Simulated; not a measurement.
## Relaxing BeNiH

The calculation used DFT PBE, scalar-relativistic, plane waves, PAW. Settings: 420 eV cutoff, 14×14×14 k-mesh, Gaussian smearing of 0.10 eV, no spin polarisation.

What was changed in MgNiH: Mg → Be on all its sites, cell and atoms relaxed.

Input:

```yaml
crystal:
  lattice:
    - [2.808320571, 0.0, 0.0]
    - [0.0, 2.808320571, 0.0]
    - [0.0, 0.0, 2.9197144425]
  atoms:
    - { symbol: Be, position: [0.0, 0.0, 0.0] }
    - { symbol: Ni, position: [0.5, 0.5, 0.5] }
    - { symbol: H, position: [0.5, 0.5, 0.0] }
basis:
  ecutwfc: 420
kpoints:
  mp_grid: { grid: [14, 14, 14] }
hamiltonian:
  xc: pbe
scf:
  occupations: { method: gaussian, width: 0.1 }
output:
  forces: true
  stress: true
  eigenvalues: true
relax:
  adjacent_minimum: "off"
  f_tol: 0.01
  max_steps: 60
  cell: { stress_tol: 0.1 }
```

F is the free energy. Steps run on the plane waves of an earlier cell, but the last one, and at times one on the way, on a freshly chosen basis, so a repeated geometry can differ a little in energy.

Steps:

| step | F − F(1) (eV) | largest force component (eV/Å) | V (Å³/atom) | P (GPa) |
| --- | --- | --- | --- | --- |
| 1 | 0.0000 | 0.000 | 7.676 | -3.17 |
| 2 | -0.1849 | 0.000 | 7.217 | 1.37 |
| 3 | -0.2886 | 0.000 | 7.159 | -1.45 |
| 4 | -0.3031 | 0.000 | 6.880 | 3.28 |
| 5 | -0.3067 | 0.000 | 7.027 | -0.31 |
| 6 | -0.3067 | 0.000 | 7.014 | 0.00 |
| 7 | -0.3073 | 0.000 | 7.014 | 0.13 |
| 8 | -0.3074 | 0.000 | 7.015 | 0.01 |
| 9 | -0.3074 | 0.000 | 7.015 | 0.01 |

Relaxed structure:

```xyz
3
Lattice="2.5591 0.0000 0.0000 0.0000 2.5591 0.0000 0.0000 0.0000 3.2133" Properties=species:S:1:pos:R:3 pbc="T T T"
Be    0.0000    0.0000    0.0000
Ni    1.2796    1.2796    1.6066
H     1.2796    1.2796    0.0000
```

It takes space group P4/mmm (No. 123, tetragonal). The conventional cell has a = 2.559 Å, b = 2.559 Å, c = 3.213 Å, α = 90.00°, β = 90.00°, γ = 90.00°. Be (site symmetry 4/mmm) has 4 H at 1.81 Å as nearest neighbours. Ni (site symmetry 4/mmm) has 2 H at 1.61 Å as nearest neighbours. H (site symmetry 4/mmm) has 2 Ni at 1.61 Å and 4 Be at 1.81 Å as nearest neighbours.

The run converged. The run took of the order of 60 core-seconds.